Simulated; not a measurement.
Consider the following.

MoSe₂:
Space group P-3m1 (No. 164); a = b = 3.2878 Å, c = 7.3082 Å, α = β = 90.00°, γ = 120.00°

```csv
atom,site,symmetry,x,y,z
Mo,1a,-3m.,0.0000,0.0000,0.0000
Se,2d,3m.,0.3333,0.6667,0.2353
```

This is the PBE-relaxed structure.

All from PBE (plane waves, PAW), unless another level is named. Predict the electronic character.

metallic (no gap).

Predict the density of states at the Fermi level.

0.35 states/eV per atom (mean over ±0.08 eV).

And the formation energy from the elements (no fitted shifts)?

-0.45 eV/atom.

The cell is a constructed one: a structure type filled with these elements; the Crystallography Open Database copy checked does not list it. It is not the phase usual at ambient conditions (space group No. 194). The cell was relaxed with PBE under the symmetry of its start; whether a distortion lowers the energy is not shown. No spin polarisation was allowed. A crystal of weakly bound layers computed without a dispersion correction: the cell and the soft elastic constants depend strongly on that. The references are the lowest solids computed at this level, not always the standard phases. Spin–orbit coupling is left out wherever it is not named.

Potentials: the later of the program's two PAW sets.
